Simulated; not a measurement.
A starting guess for C:

```xyz
60
Lattice="4.5875 2.6486 8.1893 -4.5875 2.6486 8.1893 0.0000 -5.2972 8.1893" Properties=species:S:1:pos:R:3 pbc="T T T"
C     -1.1895    -2.9873    10.5135
C      3.1819     0.4635    10.5135
C     -1.9924     2.5238    10.5135
C     -1.9924    -2.5238    14.0545
C     -1.1895     2.9873    14.0545
C      3.1819    -0.4635    14.0545
C      1.1895     2.9873    14.0545
C     -3.1819    -0.4635    14.0545
C      1.9924    -2.5238    14.0545
C      1.9924     2.5238    10.5135
C      1.1895    -2.9873    10.5135
C     -3.1819     0.4635    10.5135
C      0.7267    -4.0656    11.3070
C      3.1576     2.6621    11.3070
C     -3.8842     1.4035    11.3070
C     -3.8842    -1.4035    13.2610
C      0.7267     4.0656    13.2610
C      3.1576    -2.6621    13.2610
C     -0.7267     4.0656    13.2610
C     -3.1576    -2.6621    13.2610
C      3.8842    -1.4035    13.2610
C      3.8842     1.4035    11.3070
C     -0.7267    -4.0656    11.3070
C     -3.1576     2.6621    11.3070
C     -2.0382     0.2604    16.6563
C      0.7936    -1.8953    16.6563
C      1.2446     1.6350    16.6563
C      1.2446    -1.6350     7.9117
C     -2.0382    -0.2604     7.9117
C      0.7936     1.8953     7.9117
C      2.0382    -0.2604     7.9117
C     -0.7936     1.8953     7.9117
C     -1.2446    -1.6350     7.9117
C     -1.2446     1.6350    16.6563
C      2.0382     0.2604    16.6563
C     -0.7936    -1.8953    16.6563
C      0.0000    -2.2810     9.9877
C      1.9754     1.1405     9.9877
C     -1.9754     1.1405     9.9877
C     -1.9754    -1.1405    14.5803
C      0.0000     2.2810    14.5803
C      1.9754    -1.1405    14.5803
C     -2.2525    -0.4858    17.9486
C      1.5469    -1.7078    17.9486
C      0.7056     2.1936    17.9486
C      0.7056    -2.1936     6.6194
C     -2.2525     0.4858     6.6194
C      1.5469     1.7078     6.6194
C      2.2525     0.4858     6.6194
C     -1.5469     1.7078     6.6194
C     -0.7056    -2.1936     6.6194
C     -0.7056     2.1936    17.9486
C      2.2525    -0.4858    17.9486
C     -1.5469    -1.7078    17.9486
C      0.0000    -1.7152     8.7691
C      1.4854     0.8576     8.7691
C     -1.4854     0.8576     8.7691
C     -1.4854    -0.8576    15.7989
C      0.0000     1.7152    15.7989
C      1.4854    -0.8576    15.7989
```

What pressure and largest force component does r²SCAN+D4 in a plane-wave PAW code find here?

-1.4 GPa and 0.53 eV/Å.

Cell and atoms are relaxed under the start's symmetry. What changes?

The volume shrinks by 0.5 % and the energy changes by -1 meV/atom; space group R-3m. Structure at the end of this first relaxation, on a coarse k-mesh:
```xyz
60
Lattice="4.5734 2.6404 8.2025 -4.5734 2.6404 8.2025 0.0000 -5.2809 8.2025" Properties=species:S:1:pos:R:3 pbc="T T T"
C     -1.1792    -2.9770    10.5211
C      3.1678     0.4673    10.5211
C     -1.9886     2.5097    10.5211
C     -1.9886    -2.5097    14.0863
C     -1.1792     2.9770    14.0863
C      3.1678    -0.4673    14.0863
C      1.1792     2.9770    14.0863
C     -3.1678    -0.4673    14.0863
C      1.9886    -2.5097    14.0863
C      1.9886     2.5097    10.5211
C      1.1792    -2.9770    10.5211
C     -3.1678     0.4673    10.5211
C      0.7230    -4.0575    11.3200
C      3.1524     2.6548    11.3200
C     -3.8753     1.4026    11.3200
C     -3.8753    -1.4026    13.2874
C      0.7230     4.0575    13.2874
C      3.1524    -2.6548    13.2874
C     -0.7230     4.0575    13.2874
C     -3.1524    -2.6548    13.2874
C      3.8753    -1.4026    13.2874
C      3.8753     1.4026    11.3200
C     -0.7230    -4.0575    11.3200
C     -3.1524     2.6548    11.3200
C     -2.0353     0.2600    16.6834
C      0.7925    -1.8926    16.6834
C      1.2428     1.6326    16.6834
C      1.2428    -1.6326     7.9241
C     -2.0353    -0.2600     7.9241
C      0.7925     1.8926     7.9241
C      2.0353    -0.2600     7.9241
C     -0.7925     1.8926     7.9241
C     -1.2428    -1.6326     7.9241
C     -1.2428     1.6326    16.6834
C      2.0353     0.2600    16.6834
C     -0.7925    -1.8926    16.6834
C      0.0000    -2.2741     9.9999
C      1.9694     1.1370     9.9999
C     -1.9694     1.1370     9.9999
C     -1.9694    -1.1370    14.6075
C      0.0000     2.2741    14.6075
C      1.9694    -1.1370    14.6075
C     -2.2393    -0.4790    17.9728
C      1.5345    -1.6998    17.9728
C      0.7048     2.1788    17.9728
C      0.7048    -2.1788     6.6346
C     -2.2393     0.4790     6.6346
C      1.5345     1.6998     6.6346
C      2.2393     0.4790     6.6346
C     -1.5345     1.6998     6.6346
C     -0.7048    -2.1788     6.6346
C     -0.7048     2.1788    17.9728
C      2.2393    -0.4790    17.9728
C     -1.5345    -1.6998    17.9728
C      0.0000    -1.7029     8.7807
C      1.4748     0.8515     8.7807
C     -1.4748     0.8515     8.7807
C     -1.4748    -0.8515    15.8267
C      0.0000     1.7029    15.8267
C      1.4748    -0.8515    15.8267
```

The workflow started from an entry of the Crystallography Open Database (COD), which files this formula under 8 space groups. It is not the phase usual at ambient conditions (space group No. 194, 227). The r²SCAN+D4 relaxation kept the symmetry of its start; whether a distortion lowers the energy is not shown.

Potentials: the earlier of the program's two PAW sets. The files were generated under PBE; for other functionals the program regenerates the frozen cores, and for LDA and PBEsol the local potential too.
